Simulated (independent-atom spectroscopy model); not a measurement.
Data sheet for LiGaH₄ from an independent-atom model

Density 1.892 g/cm³ (from a DFT-relaxed cell); formula mass 80.7 g/mol; mass fractions Li 8.6 %, Ga 86.4 %, H 5.0 %.

**Core-loss edges.** Simulated for a thin specimen: atoms × partial cross section (first Born approximation, Dirac-Hartree-Slater continuum), single scattering, no white lines or giant resonances. Listed are K, p, d and f edges from 35 to 3200 eV; where a pair is split by more than 0.35 of the window only the lower edge is given, and overlap of windows is ignored.

Conditions: 100 keV beam, collection semi-angle 50 mrad, window 100 eV.

```
edge (eV)  assignment  relative intensity  cross section (b)
       55        Li K               100.0             113000
      100     Ga M2,3                27.0              30600
     1116     Ga L2,3                 1.6               1820
```

**Photoelectron survey.** Simulated survey. Each area is atoms × Dirac-Hartree-Slater cross section × dipole angular factor (unpolarised light) × TPP-2M mean free path, with flat transmission and tabulated elemental binding energies, so there are no chemical shifts. The TPP-2M gap parameter is set to 0, which shortens the paths if the solid is an insulator. Listed are full shells bound by more than 14 eV, with kinetic energy above 150 eV and area above 1 % of the strongest (a doublet is listed only if both partners pass the cuts on binding and kinetic energy, and then whole if its stronger partner passes 1 %); Auger lines and the 2s levels of N, O and F are left out, and shallow levels are bands in real solids.

Conditions: photon energy 1486.7 eV, 90° between source and analyser.

| binding energy (eV) | assignment | relative intensity |
| --- | --- | --- |
| 18.7 | Ga 3d | 13.6 |
| 100.0 | Ga 3p3/2 | 28.3 |
| 103.5 | Ga 3p1/2 | 14.7 |
| 159.5 | Ga 3s | 15.9 |
| 1116.4 | Ga 2p3/2 | 100.0 |
| 1143.2 | Ga 2p1/2 | 48.7 |
| 1299.0 | Ga 2s | 20.5 |
